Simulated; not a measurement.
WSe2 (P6_3/mmc), relaxed and computed with several functionals (plane waves, PAW).

```json
[
 {"functional": "r²SCAN+D4", "a (Å)": "3.302", "c (Å)": "13.225", "V (Å³/atom)": "20.82", "gap (eV)": "1.17", "ΔH_f (eV/atom)": "-0.62", "electron conductivity mass (mₑ)": "0.50"},
 {"functional": "LDA", "a (Å)": "3.250", "c (Å)": "12.819", "V (Å³/atom)": "19.54", "gap (eV)": "0.86", "ΔH_f (eV/atom)": "-0.61", "electron conductivity mass (mₑ)": "0.43"},
 {"functional": "PBE+D3(BJ)", "a (Å)": "3.279", "c (Å)": "12.782", "V (Å³/atom)": "19.84", "gap (eV)": "0.87", "ΔH_f (eV/atom)": "-0.56", "electron conductivity mass (mₑ)": "0.45"}
]
```

W sits on 2c and Se on 4f. LDA was run without a dispersion correction: it lacks true dispersion but still binds the layers, through its general overbinding, and its c lies between those of the two dispersion-corrected functionals. All cells were relaxed under the symmetry of their starts (and spin orders); stability against distortions was not tested throughout. Named crystals with no word on spin ran without spin polarisation. Spin–orbit coupling is left out wherever it is not named.

Potentials: the earlier of the program's two PAW sets. The files were generated under PBE; for other functionals the program regenerates the frozen cores, and for LDA and PBEsol the local potential too.

The program is a plane-wave DFT code.

Formation energies count from the lowest solids of the elements computed at the same level, not from gases.
